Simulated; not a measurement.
# Hf₂C, first-principles data

Hf2C:
```cif
data_C2Hf4
_chemical_formula_sum 'Hf4 C2'
_space_group_name_H-M_alt 'P4/nmm :1'
_space_group_IT_number 129
_space_group_name_Hall 'P 4ab 2ab -1ab'
_cell_length_a 3.58416
_cell_length_b 3.58416
_cell_length_c 6.79472
_cell_angle_alpha 90.000
_cell_angle_beta 90.000
_cell_angle_gamma 90.000
loop_
_space_group_symop_operation_xyz
  'x, y, z'
  '-y+1/2, x+1/2, z'
  '-x, -y, z'
  'y+1/2, -x+1/2, z'
  'x+1/2, -y+1/2, -z'
  '-y, -x, -z'
  '-x+1/2, y+1/2, -z'
  'y, x, -z'
  '-x+1/2, -y+1/2, -z'
  'y, -x, -z'
  'x+1/2, y+1/2, -z'
  '-y, x, -z'
  '-x, y, z'
  'y+1/2, x+1/2, z'
  'x, -y, z'
  '-y+1/2, -x+1/2, z'
loop_
_atom_site_label
_atom_site_type_symbol
_atom_site_symmetry_multiplicity
_atom_site_Wyckoff_symbol
_atom_site_fract_x
_atom_site_fract_y
_atom_site_fract_z
_atom_site_occupancy
Hf1 Hf 2 a 0.00000 0.00000 0.00000 1
Hf2 Hf 2 c 0.50000 0.00000 0.36920 1
C1 C 2 c 0.00000 0.50000 0.27082 1
```

Space group P4/nmm (No. 129); conventional cell a = b = 3.5842 Å, c = 6.7947 Å, α = β = γ = 90.00°.

Method: plane-wave PAW PBEsol. The cell and atoms are relaxed at this level. Other levels are named where they apply.

Cell and energy:

```yaml
volume_per_atom: 14.55 Å³
density: 14.04 g/cm³
Formation energy from the elements (no fitted shifts): 0.099 eV/atom
```

Electronic structure:

```yaml
electronic_character: metallic (no gap)
Density of states at the Fermi level: 0.39 states/eV per atom (mean over ±0.08 eV)
```

Mechanics:

```yaml
Bulk modulus (Birch–Murnaghan fit): 1780 kbar
Pressure derivative B′: 4.1
```

Phonons:

```yaml
highest_zone_centre_frequency: 417 cm^-1
zone_centre_stability: no imaginary mode at Γ
```

The cell is a constructed one: a structure type filled with these elements; neither database checked (COD, Materials Project) lists it. Whether it is the stable phase at ambient conditions was not checked. The PBEsol relaxation kept the symmetry of its start. The run is not spin-polarised. As this level gives no gap, phonon frequencies hold no LO–TO term and depend on the k-mesh and smearing (Fermi–Dirac, 0.1 eV here). The references are the lowest solids computed at this level, not always the standard phases. Spin–orbit coupling is left out wherever it is not named.

Potentials: the earlier of the program's two PAW sets. The files were generated under PBE; for other functionals the program regenerates the frozen cores, and for LDA and PBEsol the local potential too.
